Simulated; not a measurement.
The cell below belongs to a search over invented structures; it isn't taken from experiment.

Input and command of a plane-wave DFT calculation:

```yaml
crystal:
  lattice:
    - [3.0423944909, 0.0, 0.0]
    - [-0.06414575, 4.4414052967, 0.0]
    - [-1.4351408961, -2.2374494843, 9.2873916269]
  atoms:
    - { symbol: Ta, position: [0.0521640702, 0.9861060824, 0.9808656203] }
    - { symbol: Ta, position: [0.455587611, 0.5157017731, 0.5203980313] }
    - { symbol: B, position: [0.6136115528, 0.0952178118, 0.1874868635] }
    - { symbol: B, position: [0.9846905417, 0.6130828107, 0.7244843594] }
    - { symbol: B, position: [0.8920600457, 0.4049627907, 0.3149026996] }
    - { symbol: B, position: [0.518282811, 0.8879075107, 0.7763187695] }
    - { symbol: Mo, position: [0.0077786178, 0.9344916428, 0.3676377612] }
    - { symbol: Mo, position: [0.5740941873, 0.4325852668, 0.8589806408] }
    - { symbol: Mo, position: [0.4683800844, 0.5608619612, 0.1268101954] }
    - { symbol: Mo, position: [0.9333504779, 0.0690823498, 0.6421150589] }
basis:
  ecutwfc: 420
kpoints:
  mp_grid: { grid: [6, 4, 2] }
hamiltonian:
  xc: pbe
scf:
  occupations: { method: gaussian, width: 0.1 }
  lower_state_search: "off"
output:
  forces: true
  stress: true
  eigenvalues: true
relax:
  adjacent_minimum: "off"
  f_tol: 0.04
  max_steps: 70
  cell: { stress_tol: 0.4 }
```

```bash
dft run input.yaml --threads 1 --pin off --max-ram 2560MiB --backend cpu --events-out ev --progress --plain --runs-dir out
```

Processor: Intel(R) Xeon(R) Processor @ 2.50GHz (Skylake/Cascade Lake), 1 thread, on a host shared with other jobs.

Q: Estimate time, memory and problem size.

A: About 5 min, peak memory 0.49 GiB. It solves 57 bands at 28 k points (after reduction by symmetry) with about 2363 plane waves (on the last cell), in 62 SCF iterations over 10 ionic steps.
